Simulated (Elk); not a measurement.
**Core-level binding energy of Ti in TiBr₂**

```yaml
crystal:
  lattice:
    - [3.62900, 0.00000, 0.00000]
    - [-1.81450, 3.14281, 0.00000]
    - [0.00000, 0.00000, 6.49200]
  atoms:
    - { symbol: Ti, position: [0.00000, 0.00000, 0.00000] }
    - { symbol: Br, position: [0.33333, 0.66667, 0.25000] }
    - { symbol: Br, position: [0.66667, 0.33333, 0.75000] }
```

The cell is entry 1535971 of the Crystallography Open Database, unrelaxed; the entry departs somewhat from later or room-temperature determinations.

All numbers are LDA results (scalar-relativistic) from Elk 11.2.3 (with local patches), with a Γ-centred 8×8×4 k mesh, Fermi–Dirac smearing of 0.082 eV, R·Kmax = 7, lmax = 8, sphere radii Ti 2.37, Br 2.37 bohr, no spin polarisation. Methods: all-electron APW+lo with Dirac cores.

Elk's basis wasn't converged run by run.

Part or all of an electron is taken from a core state of atom 1 (Ti) and put into the lowest empty bands, so the cell stays neutral. The hole repeats at 3.6 Å and is shared by both spins, which makes its energy higher than that of a spin-polarised hole, most of all for deep s shells.


```csv
hole,ground-state level below the Fermi level (eV),ΔE per electron (eV),level below the new Fermi level (eV),valence charge drawn into the sphere (e)
0.25 in 1s,4850.45,4880.86,4911.46,?
0.50 in 1s,4850.45,4911.28,4972.13,?
1.00 in 1s,4850.45,4971.67,5091.79,1.114
```

(1) Fill in "valence charge drawn into the sphere (e)" for the row "0.25 in 1s".

(2) Give the missing entry: row "0.50 in 1s", column "valence charge drawn into the sphere (e)".

(3) Which two entries should agree by Slater's transition-state argument, and do they?

Answers

(1) 0.274.

(2) 0.552.

(3) The level at half a hole and the energy of the whole hole: 4972.13 against 4971.67 eV, a difference of 0.45 eV. The whole hole costs 121.2 eV more than the depth of the ground-state level.

Time and hardware: 4 timed runs behind this (inputs of 3 atoms) needed 32 to 33 s of wall time each, on one thread of Arm Neoverse V1. Launch command: `OMP_NUM_THREADS=1 elk`. The hosts were shared, so the times are rough.
